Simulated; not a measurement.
TiTe₂:
```yaml
crystal:
  lattice:
    - [0.00000, 3.43507, 3.43507]
    - [3.43507, 0.00000, 3.43507]
    - [3.43507, 3.43507, 0.00000]
  atoms:
    - { symbol: Ti, position: [0.00000, 0.00000, 0.00000] }
    - { symbol: Te, position: [0.25000, 0.25000, 0.25000] }
    - { symbol: Te, position: [0.75000, 0.75000, 0.75000] }
```

Relaxed with HSE06. Special points in fractions of this cell's reciprocal vectors: Γ (0.000, 0.000, 0.000); X (0.500, 0.000, 0.500); U (0.625, 0.250, 0.625); K (0.375, 0.375, 0.750); L (0.500, 0.500, 0.500); W (0.500, 0.250, 0.750).

Question: List the band energies nearest the Fermi level at these points for DFT-HSE06 with PAW potentials.

Answer: In eV from the Fermi level; about four levels below and three above (degenerate sets whole), none deeper than 8.9 eV; points with the same levels are listed once.

| k | below | above |
|---|---|---|
| Γ | -5.35 -5.35 -5.35 -0.82 -0.82 -0.82 | 0.08 0.08 2.08 2.08 2.08 |
| X | -5.66 -5.66 -1.97 -1.97 -0.47 | 0.66 0.66 1.58 |
| U | -5.52 -5.27 -2.60 -2.06 | 0.09 0.43 0.68 |
| L | -4.14 -3.51 -3.51 -3.13 | 0.10 0.10 0.68 |
| W | -6.47 -3.73 -3.73 -1.88 | 0.41 0.63 0.96 0.96 |

Space group Fm-3m (fluorite or antifluorite type). A made-up cell: these elements were put on the sites of a structure type; neither database checked (COD, Materials Project) lists it. COD files the formula under space group No. 164, so this cell is another polymorph or a model. Whether it is the stable phase at ambient conditions was not checked. Symmetry was held in the HSE06 relaxation; its stability against distortions is not shown here. No spin polarisation was allowed. The hybrid run found no gap, on a coarse k-mesh. Spin–orbit coupling is left out wherever it is not named.

Potentials: the later of the program's two PAW sets.
